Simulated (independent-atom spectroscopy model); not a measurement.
## X-ray reflectivity of Pd / Al₂O₃

Simulated: specular X-ray reflectivity by Parratt recursion with Névot-Croce roughness and Henke factors; no beam divergence or background; θ is the grazing angle of incidence, not 2θ. Photon energy 6930.3 eV; layers from the top.

```tsv
layer	density (g/cm³)	thickness (nm)	roughness of its top (nm)
Pd	10.37	2.76	0.63
Al₂O₃	3.95	substrate	0.74
```

```
θ (°)  log₁₀ R
  0.1    -0.02
 0.15    -0.03
  0.2    -0.05
 0.25    -0.07
  0.3    -0.09
 0.35    -0.38
  0.4    -0.63
 0.45    -0.80
  0.5    -0.95
 0.55    -1.08
  0.6    -1.20
 0.65    -1.32
  0.7    -1.44
 0.75    -1.55
  0.8    -1.66
 0.85    -1.78
  0.9    -1.89
 0.95    -2.01
    1    -2.13
 1.05    -2.25
  1.1    -2.37
 1.15    -2.50
  1.2    -2.63
 1.25    -2.76
  1.3    -2.90
 1.35    -3.04
  1.4    -3.19
 1.45    -3.34
  1.5    -3.50
 1.55    -3.67
  1.6    -3.83
 1.65    -4.01
  1.7    -4.18
 1.75    -4.35
  1.8    -4.51
 1.85    -4.66
  1.9    -4.78
 1.95    -4.88
    2    -4.95
 2.05    -5.00
```

The reflectivity stays below one half from 0.35° on. Away from its ends the grid shows no minima deeper than 0.02 in log₁₀ R, and log₁₀ R is -5.0 at 2.05°.
